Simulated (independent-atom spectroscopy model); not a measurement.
**X-ray fluorescence of Li₂VPHO₅**

Material: Li₂VPHO₅, density 2.856 g/cm³ (from a DFT-relaxed cell). Calculated with the Sherman equation for a thick sample under monochromatic light: primary fluorescence only, ideal detector. Only a fixed set of main lines is modelled (Kα, Kβ; from Sc Lℓ, Lη, Lα, Lβ1-4,6,15, Lγ1-3; from Gd Mα and Mβ, which are rough), and Siegbahn partners within 80 eV are merged at their weighted mean. Lines under 1 keV or 0.3 % are left out.

Conditions: 15 keV photons, incidence 90°, take-off 30° from the surface.

```csv
energy (keV),assignment,relative intensity,depth (μm)
2.010,"P Kα1,2",0.82,2.6
4.950,"V Kα1,2",100.0,16
5.427,"V Kβ1,3",16.7,20
```

The depth is the 1/e sampling depth of each line in this geometry.

No peak is listed for Li, H, O: its lines are not excited, lie outside the range or fall under the cut.
